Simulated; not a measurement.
An elastic tensor (GPa, Voigt order, standard axes) from plane-wave PAW PBEsol:

```json
[
 {"": "1", "1": "115", "2": "71.5", "3": "71.2", "4": "0.0", "5": "0.0", "6": "0.0"},
 {"": "2", "1": "71.5", "2": "115", "3": "71.2", "4": "0.0", "5": "0.0", "6": "0.0"},
 {"": "3", "1": "71.2", "2": "71.2", "3": "116", "4": "0.0", "5": "0.0", "6": "0.0"},
 {"": "4", "1": "0.0", "2": "0.0", "3": "0.0", "4": "50.3", "5": "0.0", "6": "0.0"},
 {"": "5", "1": "0.0", "2": "0.0", "3": "0.0", "4": "0.0", "5": "50.3", "6": "0.0"},
 {"": "6", "1": "0.0", "2": "0.0", "3": "0.0", "4": "0.0", "5": "0.0", "6": "49.9"}
]
```

### Question
Which of these materials gives this?
A) Pb2SeS, P4/mmm (Pb on 1a, Pb on 1d, Se on 1c, S on 1b)
B) TaRu, L1₀ or tetragonal B2
C) Ge, P4_32_12 (Ge on 4a, Ge on 8b)
D) ZnCu2GeS4, I-42m (Zn on 2a, Cu on 4d, Ge on 2b, S on 8i)

### Answer
D, ZnCu2GeS4, I-42m (Zn on 2a, Cu on 4d, Ge on 2b, S on 8i)

The workflow started from a Materials Project entry (that database holds measured and hypothetical structures alike); the Crystallography Open Database copy checked does not list it. Whether it is the stable phase at ambient conditions was not checked. The cell was relaxed with PBEsol under the symmetry of its start; its stability against distortions is not shown here. The run is not spin-polarised.

Potentials: the later of the program's two PAW sets.
